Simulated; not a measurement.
Relaxed WSe$_{2}$, a film of four layers with vacuum between its periodic images (space group P-3m1):

```yaml
crystal:
  lattice:
    - [3.24924, 0.00000, 0.00000]
    - [-1.62462, 2.81392, 0.00000]
    - [0.00000, 0.00000, 34.56407]
  atoms:
    - { symbol: W, position: [0.66667, 0.33333, 0.90725] }
    - { symbol: W, position: [0.33333, 0.66667, 0.09275] }
    - { symbol: W, position: [0.66667, 0.33333, 0.27808] }
    - { symbol: W, position: [0.33333, 0.66667, 0.72192] }
    - { symbol: Se, position: [0.33333, 0.66667, 0.95548] }
    - { symbol: Se, position: [0.66667, 0.33333, 0.04452] }
    - { symbol: Se, position: [0.33333, 0.66667, 0.32622] }
    - { symbol: Se, position: [0.66667, 0.33333, 0.67378] }
    - { symbol: Se, position: [0.66667, 0.33333, 0.77016] }
    - { symbol: Se, position: [0.33333, 0.66667, 0.22984] }
    - { symbol: Se, position: [0.66667, 0.33333, 0.14098] }
    - { symbol: Se, position: [0.33333, 0.66667, 0.85902] }
```

A phonon eigenvector at Γ is frozen into this cell: atom i moves by Q times the vector below, so Q is the largest atomic displacement, in Å. The cell is held.

```json
[
 {"atom": "W1", "x": "0.000", "y": "0.000", "z": "0.989"},
 {"atom": "W2", "x": "0.000", "y": "0.000", "z": "0.989"},
 {"atom": "W3", "x": "0.000", "y": "0.000", "z": "-0.989"},
 {"atom": "W4", "x": "0.000", "y": "0.000", "z": "-0.989"},
 {"atom": "Se5", "x": "0.000", "y": "0.000", "z": "1.000"},
 {"atom": "Se6", "x": "0.000", "y": "0.000", "z": "1.000"},
 {"atom": "Se7", "x": "0.000", "y": "0.000", "z": "-1.000"},
 {"atom": "Se8", "x": "0.000", "y": "0.000", "z": "-1.000"},
 {"atom": "Se9", "x": "0.000", "y": "0.000", "z": "-0.966"},
 {"atom": "Se10", "x": "0.000", "y": "0.000", "z": "-0.966"},
 {"atom": "Se11", "x": "0.000", "y": "0.000", "z": "0.965"},
 {"atom": "Se12", "x": "0.000", "y": "0.000", "z": "0.965"}
]
```

All values below come from LDA (plane waves to 420 eV, PAW, scalar-relativistic). k mesh 9×9×1 (Γ-centred), Fermi-Dirac smearing 0.05 eV. Energies are smeared free energies. Spin-orbit coupling is left out, though W is heavy. This structure of WSe2 comes from the Materials Project and wasn't matched to a measured cell, so whether it has been observed is unchecked; the measured ambient cells at hand are bulk crystals with space group No. 194. WSe2 is run without spin polarisation. WSe2 was relaxed with its symmetry unable to fall. ΔE is measured from the undisplaced structure.

| Q (Å) | ΔE (meV/cell) |
|---|---|
| -0.280 | 179.1 |
| -0.187 | 69.9 |
| -0.093 | 16.1 |
| 0.000 | 0.0 |
| 0.093 | 16.1 |
| 0.187 | 69.9 |
| 0.280 | 179.1 |

Which DFPT wavenumber at Γ belongs to this mode?
(A) 27 cm⁻¹
(B) 175 cm⁻¹
(C) 248 cm⁻¹
(D) 309 cm⁻¹

A, 27 cm⁻¹. The curvature of the scan gives 27 cm⁻¹

(For displaced atoms, the force is minus the slope of the energy, and its curvature is a force constant, which sets phonon frequencies.)
